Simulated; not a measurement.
A generated cell, not matched to a known phase here, of Al3Cu2: P-3m1 (No. 164), hP5; a = b = 4.096 Å, c = 4.988 Å, α = β = 90.00°, γ = 120.00°; Al 1a (0.000, 0.000, 0.000); Al 2d (0.667, 0.333, 0.351); Cu 2d (0.333, 0.667, 0.158). Method: PBEsol (plane waves to 420 eV, PAW, scalar-relativistic). Element references, the lowest calculated here: Al (Fm-3m), Cu (Fm-3m).

Total energies (eV/atom, σ → 0; comparable only within this code, potentials and settings):

| phase | E (eV/atom) |
|---|---|
| Al3Cu2 (P-3m1) | -2950.407 |
| Al (Fm-3m) | -524.548 |
| Cu (Fm-3m) | -6588.774 |
| AlCu (C2/m) | -3556.893 |

Q: What is the formation energy of this P-3m1 form of Al3Cu2 from the elements?

A: E_f = -2950.407 − [3 × (-524.548) + 2 × (-6588.774)] / 5 = -0.17 eV/atom (-0.8 eV per formula unit).

A lower structure of this composition may exist.

Static energies, no anion corrections, no zero-point energy. Values are rounded to 0.01 eV/atom. Not shown to be the ambient phase of their composition (a lower form may be missing, and a cell relaxed within its start's symmetry can be a saddle point): Al3Cu2 (P-3m1). The compounds carry no spin polarisation.
